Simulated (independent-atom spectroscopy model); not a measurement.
Calculated for a thin film: kinematic factor at the mean atomic weight, Rutherford cross section in the laboratory frame with L'Ecuyer screening, area = atoms × cross section. Energy loss, isotope splitting and nuclear resonances are left out, resolution is ideal, and atoms about as light as the ion give no peak. Conditions: 3 MeV ⁷Li ions, scattering angle 160°.

Q: Which composition gives this spectrum?

```csv
energy (keV),relative intensity
1886,10.4
2060,29.4
2549,100.0
```

In this model the signal per atom, relative to the largest, is 0.156 for the peak at 1886, 0.220 for the peak at 2060, 1.00 for the peak at 2549.

A. Er₃Co₂Ge₄
B. ErCo₃Ge₂
C. Er₂CoGe₂
D. ErCoGe₂

A: A. Assignments: 1886 Co, 2060 Ge, 2549 Er. Intensity over signal per atom gives Co 10.4/0.156 ≈ 67, Ge 29.4/0.220 ≈ 130, Er 100.0/1.00 ≈ 100, in the ratio 2 : 4 : 3.
